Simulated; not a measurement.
Input:

Input:
```yaml
crystal:
  lattice:
    - [4.017755276, 0.0, 0.0]
    - [0.0, 4.017755276, 0.0]
    - [0.0, 0.0, 4.017755276]
  atoms:
    - { symbol: Lu, position: [0.0, 0.0, 0.0] }
    - { symbol: Pd, position: [0.0, 0.5, 0.5] }
    - { symbol: Pd, position: [0.5, 0.0, 0.5] }
    - { symbol: Pd, position: [0.5, 0.5, 0.0] }
kpoints:
  mp_grid: { grid: [10, 10, 10] }
basis: { xc_grid: 2 }
hamiltonian:
  xc: pbesol
  pseudopotentials: { kind: paw }
scf:
  occupations: { method: gaussian, width: 0.1 }
relax:
  f_tol: 0.002
  max_steps: 60
  cell: { stress_tol: 0.015 }
output: { eigenvalues: true }
```

Output (shortened):

```
Pseudopotential: Lu, paw, valence charge 25
Pseudopotential: Pd, paw, valence charge 18
Functional definition: PBEsol
Crystal: 4 atoms, lattice volume = 64.856 Å³
Basis set: ecut = 420 eV, 1309 PW (Γ), exchange–correlation on 54×54×54 points (8 copies of the dense FFT grid, shifted against one another)
Bands: 48, of which v1, the nominal top of the filled ones, is band 40 counted from 1 (39 counted from 0)
Symmetry: 48 space group operations
Space group: Pm-3m (ITA 221), of the structure as read, at distance tolerance 4.0e-5 Å
k-points: 56 of 1000
SCF iter   1: F=—  HF=-35335.019261 eV  |F-HF|=—  |Δ(HF+E_count)|=         —  Δρ=9.90e-3  dr2=7.87e-2  ethr=1.77e-3  ⟨swp⟩=6.5  Hψ=11437  notcnv=0
preconditioner: auto → Kerker (q_TF=auto, 2.819 Å⁻¹)
SCF iter   2: F=—  HF=-35335.003754 eV  |F-HF|=—  |Δ(HF+E_count)|=   1.55e-2  Δρ=4.14e-3  dr2=1.73e-2  ethr=9.97e-5  ⟨swp⟩=2.2  Hψ=5421  notcnv=0  defer=5
SCF iter   3: F=—  HF=-35335.002592 eV  |F-HF|=—  |Δ(HF+E_count)|=   1.16e-3  Δρ=1.58e-3  dr2=1.55e-3  ethr=2.20e-5  ⟨swp⟩=2.1  Hψ=3967  notcnv=0  defer=5
SCF iter   4: F=—  HF=-35335.001229 eV  |F-HF|=—  |Δ(HF+E_count)|=   1.36e-3  Δρ=9.64e-4  dr2=1.01e-3  ethr=1.96e-6  ⟨swp⟩=3.0  Hψ=5424  notcnv=0  defer=12
SCF iter   5: F=—  HF=-35335.000917 eV  |F-HF|=—  |Δ(HF+E_count)|=   3.12e-4  Δρ=4.51e-4  dr2=1.38e-4  ethr=1.28e-6  ⟨swp⟩=2.0  Hψ=4476  notcnv=0  defer=13
SCF iter   6: F=—  HF=-35335.000896 eV  |F-HF|=—  |Δ(HF+E_count)|=   2.14e-5  Δρ=1.23e-4  dr2=1.17e-5  ethr=1.74e-7  ⟨swp⟩=2.0  Hψ=4659  notcnv=0  defer=13
SCF iter   7: F=—  HF=-35335.000905 eV  |F-HF|=—  |Δ(HF+E_count)|=   9.33e-6  Δρ=3.96e-5  dr2=5.28e-7  ethr=1.48e-8  ⟨swp⟩=2.2  Hψ=4821  notcnv=0  defer=13
SCF iter   8: F=-35335.000905 eV  HF=-35335.000905 eV  |F-HF|=4.78e-8  |Δ(HF+E_count)|=   2.66e-7  Δρ=1.16e-5  dr2=5.81e-8  ethr=1.27e-10  ⟨swp⟩=11.9  Hψ=16391  notcnv=0
SCF 1 converged in 8 iterations: F = -35335.000905 eV  dr2 = 5.81e-8
relax step   1: F+E_penalty+E_count = -35335.00090456 eV  Δ(F+E_penalty+E_count) = +0.000e0 eV  max|allowed force component| = 0.0 eV/Å  Δτ_max = 0.0000 Å  P = +0.017 GPa  Ω = 64.856 Å³  (8 SCF iters, dr2 threshold 1.00e-7 eV, accepted)
Crystal: 4 atoms, lattice volume = 64.873 Å³
iter 1 solved again at ethr=8.29e-9 eV; its pass at ethr=3.10e-3 eV (dr2=6.55e-6 eV) is discarded
SCF iter   1: F=—  HF=-35335.000887 eV  |F-HF|=—  |Δ(HF+E_count)|=         —  Δρ=7.46e-5  dr2=7.06e-6  ethr=8.29e-9  ⟨swp⟩=2.0  Hψ=10791  notcnv=0
preconditioner: auto → Kerker (q_TF=auto, 2.819 Å⁻¹)
SCF iter   2: F=—  HF=-35335.000898 eV  |F-HF|=—  |Δ(HF+E_count)|=   1.17e-5  Δρ=4.39e-5  dr2=2.81e-6  ethr=8.29e-9  ⟨swp⟩=1.0  Hψ=2688  notcnv=0
SCF iter   3: F=—  HF=-35335.000898 eV  |F-HF|=—  |Δ(HF+E_count)|=   3.70e-7  Δρ=1.59e-5  dr2=2.57e-7  ethr=3.56e-9  ⟨swp⟩=2.0  Hψ=3745  notcnv=0
SCF iter   4: F=—  HF=-35335.000898 eV  |F-HF|=—  |Δ(HF+E_count)|=   2.00e-7  Δρ=1.32e-5  dr2=9.72e-8  ethr=3.25e-10  ⟨swp⟩=3.0  Hψ=5102  notcnv=0
SCF iter   5: F=—  HF=-35335.000898 eV  |F-HF|=—  |Δ(HF+E_count)|=   1.54e-9  Δρ=1.14e-5  dr2=1.00e-7  ethr=1.23e-10  ⟨swp⟩=2.7  Hψ=5263  notcnv=0
SCF iter   6: F=—  HF=-35335.000898 eV  |F-HF|=—  |Δ(HF+E_count)|=   2.37e-8  Δρ=1.18e-6  dr2=1.96e-9  ethr=1.23e-10  ⟨swp⟩=2.2  Hψ=4359  notcnv=0
SCF iter   7: F=-35335.000898 eV  HF=-35335.000898 eV  |F-HF|=7.28e-11  |Δ(HF+E_count)|=   1.11e-9  Δρ=3.18e-7  dr2=1.35e-10  ethr=1.00e-12  ⟨swp⟩=6.1  Hψ=13256  notcnv=0
SCF 2 converged in 7 iterations: F = -35335.000898 eV  dr2 = 1.35e-10
relax step   2: F+E_penalty+E_count = -35335.00089789 eV  Δ(F+E_penalty+E_count) = +6.669e-6 eV  max|allowed force component| = 0.0 eV/Å  Δτ_max = 0.0000 Å  P = -0.024 GPa  Ω = 64.873 Å³  energy of the carried Pulay correction = -6.340e-6 eV  (7 SCF iters, …
Crystal: 4 atoms, lattice volume = 64.863 Å³
iter 1 solved again at ethr=2.79e-9 eV; its pass at ethr=3.10e-3 eV (dr2=2.21e-6 eV) is discarded
SCF iter   1: F=—  HF=-35335.000890 eV  |F-HF|=—  |Δ(HF+E_count)|=         —  Δρ=4.42e-5  dr2=2.39e-6  ethr=2.79e-9  ⟨swp⟩=2.0  Hψ=10778  notcnv=0
preconditioner: auto → Kerker (q_TF=auto, 2.819 Å⁻¹)
SCF iter   2: F=—  HF=-35335.000902 eV  |F-HF|=—  |Δ(HF+E_count)|=   1.21e-5  Δρ=2.51e-5  dr2=9.07e-7  ethr=2.79e-9  ⟨swp⟩=1.0  Hψ=2688  notcnv=0
SCF iter   3: F=—  HF=-35335.000902 eV  |F-HF|=—  |Δ(HF+E_count)|=   1.27e-7  Δρ=9.46e-6  dr2=7.72e-8  ethr=1.15e-9  ⟨swp⟩=2.0  Hψ=3825  notcnv=0
SCF iter   4: F=—  HF=-35335.000902 eV  |F-HF|=—  |Δ(HF+E_count)|=   3.90e-8  Δρ=7.01e-6  dr2=3.09e-8  ethr=9.77e-11  ⟨swp⟩=3.0  Hψ=4940  notcnv=0
SCF iter   5: F=—  HF=-35335.000902 eV  |F-HF|=—  |Δ(HF+E_count)|=   7.94e-9  Δρ=5.14e-6  dr2=2.26e-8  ethr=3.92e-11  ⟨swp⟩=2.3  Hψ=5133  notcnv=0
SCF iter   6: F=—  HF=-35335.000902 eV  |F-HF|=—  |Δ(HF+E_count)|=   4.63e-9  Δρ=6.40e-7  dr2=5.25e-10  ethr=2.86e-11  ⟨swp⟩=2.2  Hψ=4157  notcnv=0
SCF iter   7: F=—  HF=-35335.000902 eV  |F-HF|=—  |Δ(HF+E_count)|=  2.40e-10  Δρ=2.90e-7  dr2=6.56e-11  ethr=1.00e-12  ⟨swp⟩=2.1  Hψ=4755  notcnv=0
SCF iter   8: F=—  HF=-35335.000902 eV  |F-HF|=—  |Δ(HF+E_count)|=  1.46e-11  Δρ=5.40e-8  dr2=5.00e-12  ethr=1.00e-12  ⟨swp⟩=1.0  Hψ=2689  notcnv=0
SCF iter  10: F=-35335.000902 eV  HF=-35335.000902 eV  |F-HF|=7.28e-12  |Δ(HF+E_count)|=    0.00e0  Δρ=1.81e-8  dr2=1.50e-13  ethr=1.00e-12  ⟨swp⟩=5.3  Hψ=14296  notcnv=0
SCF 3 converged in 10 iterations: F = -35335.000902 eV  dr2 = 1.50e-13
relax step   3: F+E_penalty+E_count = -35335.00090228 eV  Δ(F+E_penalty+E_count) = +2.282e-6 eV  max|allowed force component| = 0.0 eV/Å  Δτ_max = 0.0000 Å  P =  0.000 GPa  Ω = 64.863 Å³  energy of the carried Pulay correction = -2.675e-6 eV  (10 SCF iters, accepted)
Crystal: 4 atoms, lattice volume = 64.863 Å³
iter 1 solved again at ethr=2.73e-8 eV; its pass at ethr=3.10e-3 eV (dr2=2.16e-5 eV) is discarded
SCF iter   1: F=—  HF=-35335.000891 eV  |F-HF|=—  |Δ(HF+E_count)|=         —  Δρ=1.28e-6  dr2=2.67e-10  ethr=2.73e-8  ⟨swp⟩=5.0  Hψ=23089  notcnv=0
preconditioner: auto → Kerker (q_TF=auto, 2.819 Å⁻¹)
SCF iter   2: F=—  HF=-35335.000902 eV  |F-HF|=—  |Δ(HF+E_count)|=   1.08e-5  Δρ=5.87e-7  dr2=5.41e-11  ethr=1.00e-12  ⟨swp⟩=4.7  Hψ=9580  notcnv=0
SCF iter   3: F=—  HF=-35335.000902 eV  |F-HF|=—  |Δ(HF+E_count)|=  2.91e-11  Δρ=4.02e-7  dr2=2.44e-11  ethr=1.00e-12  ⟨swp⟩=1.0  Hψ=2688  notcnv=0
SCF iter   4: F=—  HF=-35335.000902 eV  |F-HF|=—  |Δ(HF+E_count)|=  7.28e-12  Δρ=3.32e-7  dr2=1.67e-11  ethr=1.00e-12  ⟨swp⟩=1.1  Hψ=2694  notcnv=0
SCF iter   5: F=—  HF=-35335.000902 eV  |F-HF|=—  |Δ(HF+E_count)|=  7.28e-12  Δρ=1.99e-7  dr2=6.15e-12  ethr=1.00e-12  ⟨swp⟩=1.3  Hψ=2716  notcnv=0
iter 6 did not close the SCF: its close was put off for the readings that it lacked (scf_convergence_deferred on its scf_iter line)
SCF iter   6: F=-35335.000902 eV  HF=-35335.000902 eV  |F-HF|=0.00e0  |Δ(HF+E_count)|=    0.00e0  Δρ=1.36e-7  dr2=2.95e-12  ethr=1.00e-12  ⟨swp⟩=1.2  Hψ=2706  notcnv=0
iter 7 did not close the SCF: its close was put off for the readings that it lacked (scf_convergence_deferred on its scf_iter line)
SCF iter   7: F=-35335.000902 eV  HF=-35335.000902 eV  |F-HF|=0.00e0  |Δ(HF+E_count)|=    0.00e0  Δρ=1.05e-7  dr2=1.77e-12  ethr=1.00e-12  ⟨swp⟩=1.4  Hψ=2749  notcnv=0
iter 8 did not close the SCF: its close was put off for the readings that it lacked (scf_convergence_deferred on its scf_iter line)
SCF iter   8: F=-35335.000902 eV  HF=-35335.000902 eV  |F-HF|=0.00e0  |Δ(HF+E_count)|=    0.00e0  Δρ=8.11e-8  dr2=1.07e-12  ethr=1.00e-12  ⟨swp⟩=1.3  Hψ=2728  notcnv=0
iter 9 did not close the SCF: its close was put off for the readings that it lacked (scf_convergence_deferred on its scf_iter line)
SCF iter   9: F=-35335.000902 eV  HF=-35335.000902 eV  |F-HF|=0.00e0  |Δ(HF+E_count)|=    0.00e0  Δρ=7.33e-8  dr2=8.66e-13  ethr=1.00e-12  ⟨swp⟩=1.4  Hψ=2769  notcnv=0
SCF iter  10: F=-35335.000902 eV  HF=-35335.000902 eV  |F-HF|=0.00e0  |Δ(HF+E_count)|=    0.00e0  Δρ=2.65e-9  dr2=2.50e-15  ethr=1.00e-12  ⟨swp⟩=6.3  Hψ=14412  notcnv=0
SCF 4 converged in 10 iterations: F = -35335.000902 eV  dr2 = 2.50e-15
relax step   4: F+E_penalty+E_count = -35335.00090228 eV  Δ(F+E_penalty+E_count) = +7.276e-12 eV  max|allowed force component| = 0.0 eV/Å  Δτ_max = 0.0000 Å  P =  0.000 GPa  Ω = 64.863 Å³  stress off target by 1.70e-4 GPa  SCF on the basis re-selected at this …
basis re-selected at this cell: Δ(F+E_penalty+E_count) = +7.276e-12 eV, ΔP = +0.000 GPa vs the last step
the relaxation is at rest under the 48 symmetry operations that the run kept from its start: a minimum is not shown …
SCF converged after 10 iterations
Stability not checked: this state was not tested for a lower state beside it, because too few of the mixer's solves of this state at the end of the SCF gave a …
Free energy (F): -35335.000902 eV
Harris-Foulkes:  -35335.000902 eV  (|F-HF|=0.00e0)
Internal energy: -35334.991581 eV  (E = F + TS)
E sigma→0 (E₀):  -35334.996242 eV
Entropy (-TS):   -0.009321 eV (-2.330 meV/atom)
Fermi energy:    19.544219 eV
--- Per-component energies (eV) ---
  E_band       = -258.288929
  E_kinetic    = 1969.231530
  E_local      = -11159.563186  (includes V_loc(G=0)·N_el)
  E_nonlocal   = 1239.339036
  E_hartree    = 4616.506118
  E_xc         = -723.391487
  E_vxc        = -896.139572  (∫ρ·V_xc dr)
  E_paw        = -18312.057680  (= ΣΔE_a)
  E_vpaw       = -644.169537  (= ΣTr[D̂ρ^β])
  E_aug_tail   = 0.000560  (compensation charges beyond the density's cutoff)
  E_ewald      = -12967.156214
  E_core_change = 2.099740  (= ΣΔE_core)
  E_smearing   = -0.009321  (= −TS)
  E_closure    =  0.000000  (closes the sum)
  Σ components = -35335.000902   (vs F -35335.000902, Δ=0.00e0)
  [band-id]    e_kinetic+e_local+e_nonlocal+2·e_hartree+e_vxc+e_vpaw+e_augmentation_tail = -258.288931   (vs E_band -258.288929, Δ=-2.12e-6)
--- Forces (eV/Å), atoms counted from 1 ---
  atom   1  Lu     0.00000000     0.00000000     0.00000000
  atom   2  Pd     0.00000000     0.00000000     0.00000000
  atom   3  Pd     0.00000000     0.00000000     0.00000000
  atom   4  Pd     0.00000000     0.00000000     0.00000000
  max |Σ_I F_I| component: 0.0 eV/Å
--- Stress (GPa, compression-positive) ---
       -0.000170       0.000000       0.000000
        0.000000      -0.000170       0.000000
        0.000000       0.000000      -0.000170
  P = ⅓ Tr σ = -0.0002 GPa (-0.002 kbar)
--- Band table (eV; the first three rows and the last of 56) ---
  k-point 0: bands = ["-64.3546", "-64.3187", "-64.3187", "-35.5529", "-30.2032", "-30.2032", "-30.2032", "-30.1215", "-30.1215", "-30.1215", "-29.9544", "-29.9544", "-29.9544", "-6.3031", "-6.3031", "-6.3031", "12.5902", "14.6255", "14.6255", "14.7293", …
  k-point 1: bands = ["-64.3538", "-64.3195", "-64.3187", "-35.5530", "-30.2007", "-30.2007", "-30.1992", "-30.1223", "-30.1223", "-30.1217", "-29.9585", "-29.9562", "-29.9562", "-6.3121", "-6.3041", "-6.3041", "12.7198", "14.6833", "14.7074", "14.7927", …
  k-point 2: bands = ["-64.3516", "-64.3217", "-64.3187", "-35.5534", "-30.1935", "-30.1935", "-30.1877", "-30.1246", "-30.1246", "-30.1222", "-29.9698", "-29.9611", "-29.9611", "-6.3357", "-6.3069", "-6.3069", "13.0960", "14.8304", "14.9397", "14.9715", …
  k-point 55: bands = ["-64.3305", "-64.3305", "-64.3305", "-35.5497", "-30.2261", "-30.2261", "-30.2261", "-30.1754", "-30.0517", "-30.0517", "-30.0517", "-29.9224", "-29.9224", "-6.3514", "-6.3514", "-6.3514", "14.6914", "14.7830", "14.7830", "14.7830", …
--- Relaxed structure (3 steps of the walk, 2 accepted, 1 SCFs on fresh bases) ---
  F+E_penalty+E_count = -35335.00090228 eV   max|allowed force component| = 0.0 eV/Å   (the final SCF, on the basis selected at the relaxed cell)
  cell:  # Å, volume = 64.8631 Å³
    - [4.017901357383791, 0.0, 0.0]
    - [0.0, 4.017901357383791, 0.0]
    - [0.0, 0.0, 4.017901357383791]
  atoms:
    - { symbol: Lu, position: [-1.8074613447868187e-46, -1.703010061042857e-48, 1.6348896586011428e-47] }
    - { symbol: Pd, position: [5.177212062566335e-47, 0.5, 0.5] }
    - { symbol: Pd, position: [0.5, -9.422831985430036e-48, 0.5] }
    - { symbol: Pd, position: [0.5, 0.5, -1.9981984716236187e-47] }
```

Cost: roughly 25 core-seconds on shared cores.

The workflow started from an entry of the Crystallography Open Database (COD). Its standing as an ambient phase is unchecked. Symmetry was held in the PBEsol relaxation; its stability against distortions is not shown here. The run is not spin-polarised. Scalar-relativistic: spin–orbit coupling is off unless named, which matters more the heavier the elements.

Potentials: the later of the program's two PAW sets.

The program is a plane-wave DFT code.
